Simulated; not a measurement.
**Computed properties of KYTe2**

KYTe2:
```
CELL_PARAMETERS angstrom
      2.24899     1.29845     8.24159
     -2.24899     1.29845     8.24159
      0.00000    -2.59691     8.24159
ATOMIC_POSITIONS crystal
  K  0.50000 0.50000 0.50000
  Y  0.00000 0.00000 0.00000
  Te 0.26388 0.26388 0.26388
  Te 0.73612 0.73612 0.73612
```

Space group R-3m (No. 166); conventional cell a = 4.4980 Å, b = 4.4980 Å, c = 24.7248 Å, α = 90.00°, β = 90.00°, γ = 120.00°.

Method: DFT-PBE with PAW potentials. Structure relaxed to zero pressure with the same functional. Other levels are named where they apply.

Cell and energy:

Volume per atom: 36.10 Å³
Density: 4.41 g/cm³
Formation energy from the elements (no fitted shifts): -1.42 eV/atom

Electronic structure:

Band gap: 1.33 eV (indirect)
Valence-band maximum: at Γ
Conduction-band minimum: at F (3 equivalent valleys)
Smallest direct gap on the standard path: 2.17 eV

The workflow started from a Materials Project entry (that database holds measured and hypothetical structures alike); the Crystallography Open Database copy checked does not list it. Its standing as an ambient phase is unchecked. The cell was relaxed with PBE under the symmetry of its start; whether a distortion lowers the energy is not shown. The run is not spin-polarised. The references are the lowest solids computed at this level, not always the standard phases. Scalar-relativistic: spin–orbit coupling is off unless named, which matters more the heavier the elements.

Potentials: the later of the program's two PAW sets.
